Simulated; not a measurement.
A run. Input:

Input:
```yaml
crystal:
  lattice:
    - [4.9216269323, 0.0, 0.0]
    - [0.0, 3.6959414055, 0.0]
    - [0.0, 0.0, 7.0040260499]
  atoms:
    - { symbol: Si, position: [0.2915279774, 0.25, 0.6134527095] }
    - { symbol: Si, position: [0.7084720226, 0.75, 0.3865472905] }
    - { symbol: Si, position: [0.2084720226, 0.75, 0.1134527095] }
    - { symbol: Si, position: [0.7915279774, 0.25, 0.8865472905] }
    - { symbol: Ni, position: [0.4576841142, 0.25, 0.2927178005] }
    - { symbol: Ni, position: [0.5423158858, 0.75, 0.7072821995] }
    - { symbol: Ni, position: [0.0423158858, 0.75, 0.7927178005] }
    - { symbol: Ni, position: [0.9576841142, 0.25, 0.2072821995] }
    - { symbol: Ni, position: [0.3288180223, 0.25, 0.9397801931] }
    - { symbol: Ni, position: [0.6711819777, 0.75, 0.0602198069] }
    - { symbol: Ni, position: [0.1711819777, 0.75, 0.4397801931] }
    - { symbol: Ni, position: [0.8288180223, 0.25, 0.5602198069] }
kpoints:
  mp_grid: { grid: [8, 11, 6] }
  band_path:
    path:
      - [[0.0, 0.0, 0.0], [0.5, 0.0, 0.0], [0.5, 0.5, 0.0], [0.0, 0.5, 0.0], [0.0, 0.0, 0.0], [0.0, 0.0, 0.5], [0.5, 0.0, 0.5], [0.5, 0.5, 0.5], [0.0, 0.5, 0.5], [0.0, 0.0, 0.5]]  # Γ-X-S-Y-Γ-Z-U-R-T-Z
      - [[0.5, 0.0, 0.0], [0.5, 0.0, 0.5]]  # X-U
      - [[0.0, 0.5, 0.0], [0.0, 0.5, 0.5]]  # Y-T
      - [[0.5, 0.5, 0.0], [0.5, 0.5, 0.5]]  # S-R
    npoints: 9
basis: { xc_grid: 2 }
hamiltonian:
  xc: pbesol
  pseudopotentials: { kind: paw }
scf:
  n_extra_bands: 24
  convergence: { dr2_threshold: 0.0000000001 }
  occupations: { method: gaussian, width: 0.05 }
checkpoint: { write: metal.run }
output:
  forces: true
  stress: true
  eigenvalues: true
  cutoff_correction: 700 eV
  dos:
    e_range: [-15.0, 12.0]
    de: 0.05
    nscf_kmesh: { grid: [13, 17, 9] }
    projected: { site_lists: { cell: [Ni, Si] } }
```

Output (shortened):

```
Pseudopotential: Si, paw, valence charge 4
Pseudopotential: Ni, paw, valence charge 18
Functional definition: PBEsol
Crystal: 12 atoms, lattice volume = 127.404 Å³
Basis set: ecut = 420 eV, 2483 PW (Γ), exchange–correlation on 72×50×96 points (8 copies of the dense FFT grid, shifted against one another)
Bands: 104, of which v1, the nominal top of the filled ones, is band 80 counted from 1 (79 counted from 0)
Symmetry: 8 space group operations
Space group: Pnma (ITA 62), of the structure as read, at distance tolerance 5.0e-5 Å
k-points: 120 of 528
SCF iter   1: F=—  HF=-48933.316665 eV  |F-HF|=—  |Δ(HF+E_count)|=         —  Δρ=2.22e-2  dr2=3.48e-1  ethr=1.77e-3  ⟨swp⟩=5.5  Hψ=47161  notcnv=0  defer=349
preconditioner: auto → Kerker (q_TF=auto, 2.834 Å⁻¹)
SCF iter   2: F=—  HF=-48933.264804 eV  |F-HF|=—  |Δ(HF+E_count)|=   5.19e-2  Δρ=6.08e-3  dr2=3.09e-2  ethr=2.18e-4  ⟨swp⟩=3.0  Hψ=24616  notcnv=0  defer=2053
SCF iter   3: F=—  HF=-48933.260918 eV  |F-HF|=—  |Δ(HF+E_count)|=   3.89e-3  Δρ=1.62e-3  dr2=3.07e-3  ethr=1.93e-5  ⟨swp⟩=1.1  Hψ=10643  notcnv=0  defer=2053
SCF iter   4: F=—  HF=-48933.260315 eV  |F-HF|=—  |Δ(HF+E_count)|=   6.03e-4  Δρ=3.20e-4  dr2=1.30e-4  ethr=1.92e-6  ⟨swp⟩=2.1  Hψ=15808  notcnv=0  defer=2053
SCF iter   5: F=—  HF=-48933.260322 eV  |F-HF|=—  |Δ(HF+E_count)|=   6.63e-6  Δρ=1.38e-4  dr2=1.76e-5  ethr=8.13e-8  ⟨swp⟩=2.1  Hψ=17460  notcnv=0  defer=2053
SCF iter   6: F=—  HF=-48933.260276 eV  |F-HF|=—  |Δ(HF+E_count)|=   4.55e-5  Δρ=6.64e-5  dr2=5.26e-6  ethr=1.10e-8  ⟨swp⟩=2.0  Hψ=17417  notcnv=0  defer=2053
SCF iter   7: F=—  HF=-48933.260292 eV  |F-HF|=—  |Δ(HF+E_count)|=   1.54e-5  Δρ=1.01e-5  dr2=7.39e-8  ethr=3.29e-9  ⟨swp⟩=2.3  Hψ=15740  notcnv=0  defer=2053
SCF iter   8: F=—  HF=-48933.260292 eV  |F-HF|=—  |Δ(HF+E_count)|=   3.15e-8  Δρ=2.41e-6  dr2=4.77e-9  ethr=4.62e-11  ⟨swp⟩=2.0  Hψ=18833  notcnv=0  defer=2053
SCF iter  10: F=-48933.260292 eV  HF=-48933.260292 eV  |F-HF|=4.37e-11  |Δ(HF+E_count)|=  8.73e-11  Δρ=1.30e-7  dr2=1.70e-11  ethr=1.00e-12  ⟨swp⟩=9.3  Hψ=61256  notcnv=0
SCF 1 converged in 10 iterations: F = -48933.260292 eV  dr2 = 1.70e-11
NSCF: frozen V_eff on 112 k-points
NSCF: frozen V_eff on 315 k-points
SCF converged after 10 iterations
Free energy (F): -48933.260292 eV
Harris-Foulkes:  -48933.260292 eV  (|F-HF|=4.37e-11)
Internal energy: -48933.251780 eV  (E = F + TS)
E sigma→0 (E₀):  -48933.256036 eV
Entropy (-TS):   -0.008512 eV (-0.709 meV/atom)
Estimated correction to a cutoff of 700 eV: -0.019763 eV
Fermi energy:    17.689825 eV
--- Per-component energies (eV) ---
  E_band       = -2223.139961
  E_kinetic    = 2467.457483
  E_local      = -31410.826632  (includes V_loc(G=0)·N_el)
  E_nonlocal   = 5202.769286
  E_hartree    = 13413.637689
  E_xc         = -911.250255
  E_vxc        = -1084.148479  (∫ρ·V_xc dr)
  E_paw        = -14770.005112  (= ΣΔE_a)
  E_vpaw       = -4225.671004  (= ΣTr[D̂ρ^β])
  E_aug_tail   = 0.004183  (compensation charges beyond the density's cutoff)
  E_ewald      = -22926.742975
  E_core_change = 1.704553  (= ΣΔE_core)
  E_smearing   = -0.008512  (= −TS)
  E_closure    = 0.000000  (closes the sum)
  Σ components = -48933.260292   (vs F -48933.260292, Δ=0.00e0)
  [band-id]    e_kinetic+e_local+e_nonlocal+2·e_hartree+e_vxc+e_vpaw+e_augmentation_tail = -2223.139785   (vs E_band -2223.139961, Δ=1.76e-4)
--- Forces (eV/Å), atoms counted from 1 ---
  atom   1  Si     0.00111105     0.00000000    -0.00032304
  atom   2  Si    -0.00111105     0.00000000     0.00032304
  atom   3  Si    -0.00111105     0.00000000    -0.00032304
  atom   4  Si     0.00111105     0.00000000     0.00032304
  atom   5  Ni     0.00053974     0.00000000     0.00107128
  atom   6  Ni    -0.00053974     0.00000000    -0.00107128
  atom   7  Ni    -0.00053974     0.00000000     0.00107128
  atom   8  Ni     0.00053974     0.00000000    -0.00107128
  atom   9  Ni     0.00011362     0.00000000    -0.00034928
  atom  10  Ni    -0.00011362     0.00000000     0.00034928
  atom  11  Ni    -0.00011362     0.00000000    -0.00034928
  atom  12  Ni     0.00011362     0.00000000     0.00034928
  max |Σ_I F_I| component: 1.21e-17 eV/Å
--- Stress (GPa, compression-positive) ---
       -0.007752       0.000000       0.000000
        0.000000      -0.007065       0.000000
        0.000000       0.000000      -0.002371
  P = ⅓ Tr σ = -0.0057 GPa (-0.057 kbar)
--- Band table (eV; the first three rows and the last of 120) ---
  k-point 0: bands = ["-85.6416", "-85.6409", "-85.6358", "-85.6358", "-85.4894", "-85.4888", "-85.4803", "-85.4802", "-46.2647", "-46.2610", "-46.2600", "-46.2542", "-46.2261", "-46.2119", "-46.1965", "-46.1845", "-46.1677", "-46.1638", "-46.1364", …
  k-point 1: bands = ["-85.6416", "-85.6410", "-85.6358", "-85.6358", "-85.4893", "-85.4889", "-85.4803", "-85.4803", "-46.2646", "-46.2620", "-46.2589", "-46.2544", "-46.2254", "-46.2135", "-46.1950", "-46.1851", "-46.1675", "-46.1641", "-46.1362", …
  k-point 2: bands = ["-85.6414", "-85.6411", "-85.6358", "-85.6358", "-85.4892", "-85.4890", "-85.4803", "-85.4803", "-46.2643", "-46.2630", "-46.2574", "-46.2550", "-46.2235", "-46.2169", "-46.1921", "-46.1866", "-46.1669", "-46.1649", "-46.1356", …
  k-point 119: bands = ["-85.6387", "-85.6387", "-85.6380", "-85.6380", "-85.4848", "-85.4848", "-85.4848", "-85.4848", "-46.2614", "-46.2614", "-46.2600", "-46.2600", "-46.2092", "-46.2092", "-46.2072", "-46.2072", "-46.1584", "-46.1584", "-46.1583", …
```

Cost: around 6 core-minutes (rough) on shared cores.

The cell was relaxed with PBEsol under the symmetry of its start; of distortions, only those at the zone centre were tested. The run is not spin-polarised.

Potentials: the later of the program's two PAW sets.

The program is a plane-wave DFT code.
